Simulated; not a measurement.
An input:

Input:
```yaml
crystal:
  lattice:
    - [3.9298292348, 0.0, 0.0]
    - [-1.9649146174, 3.4033319498, 0.0]
    - [0.0, 0.0, 9.003054]
  atoms:
    - { symbol: Mg, position: [0.7198, 0.0, 0.6666666667] }
    - { symbol: Mg, position: [0.0, 0.7198, 0.3333333333] }
    - { symbol: Mg, position: [0.2802, 0.2802, 0.0] }
    - { symbol: S, position: [0.4889, 0.0, 0.1666666667] }
    - { symbol: S, position: [0.0, 0.4889, 0.8333333333] }
    - { symbol: S, position: [0.5111, 0.5111, 0.5] }
kpoints:
  mp_grid: { grid: [7, 7, 3] }
basis: { xc_grid: 2 }
hamiltonian:
  xc: pbesol
  pseudopotentials: { kind: paw }
scf:
  occupations: { method: gaussian, width: 0.05 }
relax:
  f_tol: 0.02
  max_steps: 150
  cell: {}
output: { eigenvalues: true }
```

How many symmetry operations and irreducible k-points will the run report?

6 operations, 20 of 147 k-points.

With a cutoff of 420 eV, how many plane waves at Γ?

2383.

It took around 21 core-seconds (rough) on shared server cores.

The input is a hypothetical cinnabar-type cell of MgS. The PBEsol relaxation took it to rock salt (space group Fm-3m).

Potentials: the later of the program's two PAW sets.

The program is a plane-wave DFT code.
